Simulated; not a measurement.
Sb₃Se₂ and its competing phases

All numbers below come from DFT PBE, scalar-relativistic, plane waves, PAW. All cells share a 420 eV cutoff and Γ-centred k meshes spaced about 0.3 Å⁻¹ or finer (0.25 for metals, 2π included). No spin polarisation.

Formation energies are uncorrected and refer to the elements' standard structures at the same level.

All energies are static (0 K, no zero-point motion). No dispersion correction is applied, so the spacing and binding between layers, chains or molecules are poorly described (Sb2Se3 Pnma). Spin–orbit coupling, which can matter for Sb, is left out. In Sb3Se2 R-3m an odd number of electrons in the primitive cell allows no gap without spin; a larger cell or a magnetic state could open one. The reference form of Se is held partly by dispersion forces, which this level lacks.

The competitors are the elements and 2 reference phases of this chemical system (from databases or known types: Sb2Se3, SbSe), relaxed at the same level; other known phases may be missing.

The candidate was reached from: a cell proposed by chemical analogy.

```xyz
5
Lattice="2.0671 1.1934 9.6495 -2.0671 1.1934 9.6495 0.0000 -2.3869 9.6495" Properties=species:S:1:pos:R:3 pbc="T T T"
Sb    0.0000    0.0000   23.3020
Sb    0.0000    0.0000    5.6466
Sb    0.0000    0.0000    0.0000
Se    0.0000    0.0000   11.3044
Se    0.0000    0.0000   17.6441
```

The lowest competing mixture at this composition:

```tsv
phase	space group	source	share of atoms	ΔE_f (eV/atom)
Sb	-	element	0.3333	-0.0015
Sb2Se3	Pnma (No. 62)	Materials Project	0.6667	-0.263
```

The lowest database cell of Sb (-0.0015) lies slightly below the reference, hence the non-zero entry.

Question: What are the hull's energy here, the candidate's formation energy and its margin?

Answer: The hull lies at -0.176 eV/atom, the weighted sum of the last column. The candidate has -0.114 eV/atom, which is 62 meV/atom above it. The candidate matches no cell in the subsets of the Crystallography Open Database and the Materials Project at hand. It is metastable at best. Phonons aren't part of this comparison. It has the anti-tetradymite type. It holds Sb–Sb nets (shortest 2.90 Å).
